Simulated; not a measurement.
AgI (wurtzite, P6_3mc) under volume change, PBEsol (plane waves, PAW), shape and atoms relaxed at each volume.

```tsv
V (Å³/atom)	E − E(relaxed) (meV/atom)	P (GPa)	gap on the k-mesh (eV)
30.532	35.3	4.14	1.24
31.538	14.6	2.49	1.23
32.545	___	___	___
33.551	0.0	0.00	1.23
34.558	3.0	-0.93	1.23
35.565	___	___	___
36.571	24.1	-2.33	1.24
```

Problem. Some entries are withheld; supply them.

Solution. 
- 32.545, E − E(relaxed) (meV/atom): 3.4
- 32.545, P (GPa): 1.13
- 32.545, gap on the k-mesh (eV): 1.23
- 35.565, E − E(relaxed) (meV/atom): 11.3
- 35.565, P (GPa): -1.70
- 35.565, gap on the k-mesh (eV): 1.23

Problem. What does a third-order Birch–Murnaghan fit give for V₀, B₀ and B′?

Solution. V₀ = 33.55 Å³/atom, B₀ = 34.1 GPa, B′ = 5.4.

Symmetry was held in the PBEsol relaxation. No spin polarisation was allowed. Scalar-relativistic: spin–orbit coupling is off unless named, which matters more the heavier the elements.

Potentials: the earlier of the program's two PAW sets. The files were generated under PBE; for other functionals the program regenerates the frozen cores, and for LDA and PBEsol the local potential too.
